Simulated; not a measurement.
Static calculation, BiH

System: BiH (honeycomb prototype, strained and with displaced atoms), 2 atoms in the cell.

Input (lattice in Å, positions in fractions of it; a bare `kind: paw` takes the build's default datasets)
```yaml
crystal:
  lattice:
    - [3.531051, -0.041863, 0.298937]
    - [-1.80178, 3.44137, 0.025646]
    - [0.406924, 0.275248, 5.160403]
  atoms:
    - { symbol: H, position: [0.208379, 0.95342, 0.75086] }
    - { symbol: Bi, position: [0.51242, 1.594378, 0.772682] }
kpoints:
  mp_grid: { grid: [3, 3, 2], shift: [0, 0, 0.5] }
hamiltonian:
  xc: pbe
  pseudopotentials:
    kind: paw
    paw:
      Bi: "pseudopotentials/pbe/paw/dft_paw_generated_soft_1/Bi.paw"
      H: "pseudopotentials/pbe/paw/dft_paw_generated_soft_1/H.paw"
scf:
  occupations: { method: fermi_dirac, width: 0.15 }
  convergence: { dr2_threshold: "1e-9 eV" }
  max_iter: 300
output:
  forces: true
  stress: true
  eigenvalues: true
basis:
  ecutwfc: 600
```

Computed with PBE, plane waves, PAW datasets (generated soft set 1).

What the run gave

```
Pressure             : -2.10 GPa
Largest force        : 0.342 eV/Å on H1 and Bi2
Smearing term TS     : 36.5 meV/atom
Valence electrons    : 16
Irreducible k-points : 9
CPU time             : of the order of 3 core-seconds on a shared host
```

| atom | Fx (eV/Å) | Fy (eV/Å) | Fz (eV/Å) |
| --- | --- | --- | --- |
| H1 | -0.075 | -0.281 | -0.180 |
| Bi2 | 0.075 | 0.281 | 0.180 |

Stress tensor in GPa, compression positive:
```
-2.70 -0.26 -0.37
-0.26 -2.75 -0.17
-0.37 -0.17 -0.86
```

The stress includes the program's correction for the finite plane-wave basis.

The k-mesh is coarse, so these values belong to this mesh and can lie far from the converged ones. The elements were drawn onto a prototype; most such cells aren't known phases. Spin–orbit coupling is left out, which matters for 6p elements such as Tl, Pb and Bi.
